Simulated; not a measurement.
Task: ZnS in space group P3m1 (No. 156; Pearson symbol hP36) is relaxed with r²SCAN (plane waves, PAW). What lattice parameters of the conventional cell result?

Result: a = 3.810 Å, c = 56.049 Å.

Task: Give the free coordinates with the occupied sites.

Result: In one choice of origin and axes:

| atom | site | symmetry | x | y | z |
|---|---|---|---|---|---|
| Zn | 1a | 3m. | 0.0000 | 0.0000 | 0.1667 |
| Zn | 1b | 3m. | 0.3333 | 0.6667 | 0.2222 |
| Zn | 1a | 3m. | 0.0000 | 0.0000 | 0.4999 |
| Zn | 1c | 3m. | 0.6667 | 0.3333 | 0.5555 |
| Zn | 1c | 3m. | 0.6667 | 0.3333 | 0.2777 |
| Zn | 1b | 3m. | 0.3333 | 0.6667 | 0.0556 |
| Zn | 1b | 3m. | 0.3333 | 0.6667 | 0.6111 |
| Zn | 1c | 3m. | 0.6667 | 0.3333 | 0.7779 |
| Zn | 1c | 3m. | 0.6667 | 0.3333 | 0.1111 |
| Zn | 1b | 3m. | 0.3333 | 0.6667 | 0.4444 |
| Zn | 1a | 3m. | 0.0000 | 0.0000 | 0.7223 |
| Zn | 1c | 3m. | 0.6667 | 0.3333 | 0.3889 |
| Zn | 1c | 3m. | 0.6667 | 0.3333 | 0.9445 |
| Zn | 1a | 3m. | 0.0000 | 0.0000 | 0.3333 |
| Zn | 1b | 3m. | 0.3333 | 0.6667 | 0.8334 |
| Zn | 1a | 3m. | 0.0000 | 0.0000 | 0.0001 |
| Zn | 1c | 3m. | 0.6667 | 0.3333 | 0.6667 |
| Zn | 1a | 3m. | 0.0000 | 0.0000 | 0.8889 |
| S | 1c | 3m. | 0.6667 | 0.3333 | 0.9862 |
| S | 1c | 3m. | 0.6667 | 0.3333 | 0.7083 |
| S | 1a | 3m. | 0.0000 | 0.0000 | 0.0417 |
| S | 1b | 3m. | 0.3333 | 0.6667 | 0.4861 |
| S | 1c | 3m. | 0.6667 | 0.3333 | 0.5971 |
| S | 1c | 3m. | 0.6667 | 0.3333 | 0.1528 |
| S | 1a | 3m. | 0.0000 | 0.0000 | 0.5416 |
| S | 1b | 3m. | 0.3333 | 0.6667 | 0.0973 |
| S | 1c | 3m. | 0.6667 | 0.3333 | 0.8195 |
| S | 1a | 3m. | 0.0000 | 0.0000 | 0.3750 |
| S | 1c | 3m. | 0.6667 | 0.3333 | 0.3193 |
| S | 1a | 3m. | 0.0000 | 0.0000 | 0.9305 |
| S | 1b | 3m. | 0.3333 | 0.6667 | 0.2638 |
| S | 1b | 3m. | 0.3333 | 0.6667 | 0.6528 |
| S | 1a | 3m. | 0.0000 | 0.0000 | 0.7640 |
| S | 1c | 3m. | 0.6667 | 0.3333 | 0.4305 |
| S | 1a | 3m. | 0.0000 | 0.0000 | 0.2083 |
| S | 1b | 3m. | 0.3333 | 0.6667 | 0.8750 |

Task: Is it a metal or does it have a gap at this level?

Result: A gap of 2.72 eV, direct.

The workflow started from a Materials Project entry (that database holds measured and hypothetical structures alike); the Crystallography Open Database files this formula in space group No. 156, but the cells were not matched. It is not the phase usual at ambient conditions (space group No. 186, 216). Symmetry was held in the r²SCAN relaxation; its stability against distortions is not shown here.

Potentials: the later of the program's two PAW sets.
